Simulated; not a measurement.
The calculation used DFT PBE, scalar-relativistic, plane waves, PAW. All cells share a 420 eV cutoff and Γ-centred k meshes spaced at most about 0.3 Å⁻¹ (about 0.25 or finer for metals, 2π included). No spin polarisation.

All energies are static (0 K, no zero-point motion).

Two forms of La2Os were relaxed alike.

A.

```
La Os
1.0
     4.25610    0.00000    0.00000
    -2.12805    3.68589    0.00000
     0.00000    0.00000    6.51500
La Os
2 1
Cartesian
  0.0000 2.4573 1.4599
  2.1280 1.2286 5.0551
  0.0000 0.0000 0.0000
```

B.

```
La Os
1.0
     0.00000    4.24987    4.24987
     4.24987    0.00000    4.24987
     4.24987    4.24987    0.00000
La Os
4 2
Direct
  0.62500 0.62500 0.62500
  0.12500 0.62500 0.62500
  0.62500 0.62500 0.12500
  0.62500 0.12500 0.62500
  0.00000 0.00000 0.00000
  0.25000 0.25000 0.25000
```

Problem. Which would you expect to be lower, and how large is the difference?

Solution. A is lower, by 1.32 eV/atom. A has the cadmium iodide type, space group P-3m1 (No. 164), 34.1 Å³/atom and no gap on its mesh; B has the cubic Laves (C15) type, space group Fd-3m (No. 227), 25.6 Å³/atom and no gap. Counting all near atoms (those within 1.25 times the shortest distance at each site; a plus sign parts nearer from farther groups), A has La 3, Os 6 and B has La 6+6, Os 16. The lower one is the more open, so pressure narrows the difference. In A, La is surrounded by 3 Os at 2.86 Å, 3 La at 3.82 Å and 9 La at 4.26–4.35 Å; Os is surrounded by 6 La at 2.86 Å. In B, La has 6 La at 3.01 Å and 6 Os at 3.52 Å; Os has 12 La at 3.52 Å and 4 Os at 3.68 Å. Both come from invented guesses. Shaken at random and relaxed again, A came back.

Spin–orbit coupling, which can matter for Os, is left out. Cells without such a test can be saddle points.
